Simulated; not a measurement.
One crystal and one scan (scan of one atom of the cell) at two levels, PBE-D3(BJ) (plane waves to 420 eV, PAW, scalar-relativistic) and PBEsol-D3(BJ) (plane waves to 420 eV, PAW, scalar-relativistic), each from its own relaxed cell, both on a Γ-centred 14 × 14 × 8 k mesh. The cell shown is that of PBE-D3(BJ).

Relaxed Ta2N (anti-CdI2 type):

```
CELL_PARAMETERS angstrom
      3.07453     0.00000     0.00000
     -1.53726     2.66262     0.00000
      0.00000     0.00000     4.85200
ATOMIC_POSITIONS crystal
  N  0.00000 0.00000 0.00000
  Ta 0.33333 0.66667 0.25619
  Ta 0.66667 0.33333 0.74381
```

In each cell atom 1 (N, nearest neighbour Ta at 2.167 Å with PBE-D3(BJ) and 2.145 Å with PBEsol-D3(BJ); its periodic images, 3.05 Å or more away, move with it) moves by s·(0.707, 0.707, 0.000) (along Cartesian [110]), the rest being held.

The energy includes the smearing's −TS. Spin-orbit coupling is left out, though Ta is heavy. Ta2N is run without spin polarisation. Ta2N was placed on the CdI2 prototype; in this space group it isn't among the measured cells at hand, so whether it has been observed is unchecked. Ta2N was relaxed with its symmetry unable to fall. The PAW data are the program's earlier set. With partly filled bands, energies and forces of such displacements shift with the k mesh and the smearing. Percentages come from the unrounded values. Both scans cover s from -0.430 to 0.430 Å.

```
quantity                                                          PBE-D3(BJ)  PBEsol-D3(BJ)  PBE-D3(BJ) − PBEsol-D3(BJ)
----------------------------------------------------------------  ----------  -------------  --------------------------
Lattice constant a (Å)                                                 3.075          3.050             +0.025 (+0.8 %)
Lattice constant c (Å)                                                 4.852          4.800             +0.052 (+1.1 %)
Relaxed volume (Å³/atom)                                               13.24          12.89              +0.35 (+2.7 %)
Energy at s = 0.430 Å (meV/cell)                                        1313           1456               -143 (-9.8 %)
Force along the line at s = -0.430 Å (eV/Å)                            6.230          6.893             -0.663 (-9.6 %)
Force constant k = d²E/ds² at s = 0 (finite differences) (eV/Å²)       13.82          15.39               -1.57 (-10 %)
```

PBE-D3(BJ) gives the higher value for: lattice constant a; lattice constant c; relaxed volume. PBE-D3(BJ) gives the lower value for: energy at s = 0.430 Å; force along the line at s = -0.430 Å; force constant k = d²E/ds² at s = 0. Both give the same symmetry of the curve: even: the same for both signs.

ΔE (meV/cell), each from the undisplaced structure of its own level:

```csv
s (Å),PBE-D3(BJ),PBEsol-D3(BJ)
-0.430,1313,1456
-0.344,833,925
-0.258,465,517
-0.172,205,229
-0.086,51,57
0.000,0,0
0.086,51,57
0.172,205,229
0.258,465,517
0.344,833,925
0.430,1313,1456
```

(For displaced atoms, the force is minus the slope of the energy, and its curvature is a force constant, which sets phonon frequencies.)
